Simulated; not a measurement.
W:
```yaml
crystal:
  lattice:
    - [2.57640, 1.48748, 9.31179]
    - [-2.57640, 1.48748, 9.31179]
    - [0.00000, -2.97497, 9.31179]
  atoms:
    - { symbol: W, position: [0.08947, 0.08947, 0.58608] }
    - { symbol: W, position: [0.58608, 0.08947, 0.08947] }
    - { symbol: W, position: [0.08947, 0.58608, 0.08947] }
    - { symbol: W, position: [0.41392, 0.91053, 0.91053] }
    - { symbol: W, position: [0.91053, 0.91053, 0.41392] }
    - { symbol: W, position: [0.91053, 0.41392, 0.91053] }
    - { symbol: W, position: [0.16730, 0.16730, 0.16730] }
    - { symbol: W, position: [0.83270, 0.83270, 0.83270] }
    - { symbol: W, position: [0.00000, 0.00000, 0.00000] }
    - { symbol: W, position: [0.45478, 0.45478, 0.45478] }
    - { symbol: W, position: [0.54522, 0.54522, 0.54522] }
    - { symbol: W, position: [0.34697, 0.34697, 0.34697] }
    - { symbol: W, position: [0.65303, 0.65303, 0.65303] }
```

Relaxed with r²SCAN. Special points in fractions of this cell's reciprocal vectors: Γ (0.000, 0.000, 0.000); T (0.500, 0.500, 0.500); H2 (0.816, 0.184, 0.500); H0 (0.500, -0.184, 0.184); L (0.500, 0.000, 0.000); S0 (0.342, -0.342, 0.000); S2 (0.658, 0.000, 0.342); F (0.500, 0.000, 0.500).

**Question.** List the band energies nearest the Fermi level at these points for r²SCAN in a plane-wave PAW code.

**Answer.** In eV from the Fermi level; about four levels below and three above (degenerate sets whole), none deeper than 8.9 eV; points with the same levels are listed once.

| k | below | above |
|---|---|---|
| Γ | -0.79 -0.31 -0.20 -0.20 | 0.03 0.03 0.36 |
| T | -0.74 -0.63 -0.02 -0.02 | 0.00 0.00 0.73 0.73 |
| H2 | -0.48 -0.32 -0.22 -0.14 | 0.05 0.33 0.37 |
| L | -1.11 -0.90 -0.60 -0.25 | 0.04 0.15 0.36 |
| S0 | -0.45 -0.36 -0.26 -0.04 | 0.07 0.26 0.32 |
| F | -0.57 -0.55 -0.38 -0.14 | 0.24 0.70 0.74 |

Space group R-3m. The start of the workflow was typed in or built on a structure type; neither database checked (COD, Materials Project) lists it. It is not the phase usual at ambient conditions (space group No. 229). The cell was relaxed with r²SCAN under the symmetry of its start; its stability against distortions is not shown here. No spin polarisation was allowed. Scalar-relativistic: spin–orbit coupling is off unless named, which matters more the heavier the elements.

Potentials: the later of the program's two PAW sets.
